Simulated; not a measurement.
From a trial cell to the properties of RaF2 in the fluorite structure

**What was measured.** A cell as deposited of cubic RaF2 (space group Fm-3m), temperature not stated, from the Crystallography Open Database (1963), has a = 6.368 Å and 21.52 Å³/atom.

Method: PBE, scalar-relativistic; no spin polarisation; PAW, 600 eV, Γ-centred 10×10×10 mesh, 0.05 eV Gaussian smearing. The datasets are the program's generated set soft_2.

The start was a prototype's sites filled with these elements; the Crystallography Open Database holds the compound in this structure.

The start, 8 % over the database's volume:

```
CELL_PARAMETERS angstrom
0.00000 3.26674 3.26674
3.26674 0.00000 3.26674
3.26674 3.26674 0.00000
ATOMIC_POSITIONS crystal
Ra 0.00000 0.00000 0.00000
F 0.25000 0.25000 0.25000
F 0.75000 0.75000 0.75000
```

The first steps of the search for zero pressure:

```tsv
run	level	k-mesh	kind	V (Å³/atom)	P (GPa)	gap on the mesh (eV)
1	PBE	10×10×10	fixed cell	23.24	-1.9	5.80
```

Q: At which volume does PBE reach zero pressure?

A: 22.28 Å³/atom, about 4.1 % under the start.

The steps that followed:

```tsv
run	level	k-mesh	kind	V (Å³/atom)	P (GPa)	E − E(final) (meV/atom)	gap on the mesh (eV)
2	PBE	10×10×10	fixed cell	22.95	-1.3	2.9	5.84
3	PBE	10×10×10	fixed cell	22.28	0.0	0.0	5.95
```

The final structure (symmetry read at 0.01 Å). The structure is cubic, space group Fm-3m (No. 225). The conventional cell has a = 6.442 Å, b = 6.442 Å, c = 6.442 Å, α = 90.00°, β = 90.00°, γ = 90.00°. Ra (site symmetry m-3m) has 8 F at 2.79 Å as nearest neighbours. F (site symmetry -43m) has 4 Ra at 2.79 Å as nearest neighbours. (Shells end 15 % past the nearest neighbour.)

- At the final geometry the gap, band path included, is 5.94 eV.
- The equation of state gives B0 = 49 GPa and B0′ = 4.8.
- The elastic tensor is positive definite (smallest eigenvalue 21 GPa).
- Against the elements' standard states, run alike and uncorrected, the formation energy is -3.78 eV/atom.
- The runs in the table took roughly 1 core-minutes.

**Against experiment.** PBE gives 6.442 Å and 22.28 Å³/atom, +3.5 % in volume (+1.2 % in length) from the database's cell. PBE usually overestimates volumes by a few per cent. The static lattice also lacks zero-point motion and thermal expansion, roughly 1.1 to 2.8 % in volume at 300 K (room temperature assumed) by Grüneisen's rule, γ·3k_BT/(B0·V0) with γ of 1 to 2.5, so its own overestimate is larger than the figure. Spin–orbit coupling, left out, also moves the volume of such heavy elements' compounds.

Semilocal functionals underestimate band gaps, commonly by a third or more. Scalar-relativistic only: spin–orbit splittings of the heavy atoms' levels are missing.
